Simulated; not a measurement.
LiTl (CsCl type) was relaxed and computed twice (plane waves, PAW), once with PBE and once with r²SCAN.

```
                                                                                       run 1                                                                         run 2
--------------  ----------------------------------------------------------------------------  ----------------------------------------------------------------------------
cell            a = 3.4531 Å, b = 3.4531 Å, c = 3.4531 Å, α = 90.00°, β = 90.00°, γ = 90.00°  a = 3.4995 Å, b = 3.4995 Å, c = 3.4995 Å, α = 90.00°, β = 90.00°, γ = 90.00°
ΔH_f (eV/atom)                                                                         -0.24                                                                         -0.22
```

**Question.** Which run used which functional?

**Answer.** Run 1 is r²SCAN, run 2 is PBE.

Standing as an ambient phase not checked: LiTl, CsCl type. All cells were relaxed under the symmetry of their starts (and spin orders); stability against distortions was not tested throughout. Scalar-relativistic: spin–orbit coupling is off unless named, which matters more the heavier the elements.

Potentials: the later of the program's two PAW sets.

The program is a plane-wave DFT code.

Formation energies count from the lowest solids of the elements computed at the same level, not from gases.
